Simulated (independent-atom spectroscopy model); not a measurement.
Calculated by the mixture rule from the Elam, Ravel and Sieber tables (narrow beam). Densities come from database cells, mostly DFT-relaxed, and some compounds are hypothetical. Photon energy 300 keV.

Task: Order these materials by μ/ρ (cm²/g), smallest first.
A. HfCdO₃ (9.1 g/cm³)
B. BaCu₉Sn₄ (8.169 g/cm³)
C. Ba₂CaTb₂Ti₃Cu₂O₁₄ (6.175 g/cm³)
D. NaErGeO₄ (5.759 g/cm³)
E. Li₃Co₄SnO₈ (5.336 g/cm³)
F. Li₄V₃CrO₈ (3.994 g/cm³)

Result: F (0.1042), E (0.1209), B (0.1417), C (0.1676), D (0.1927), A (0.2281).
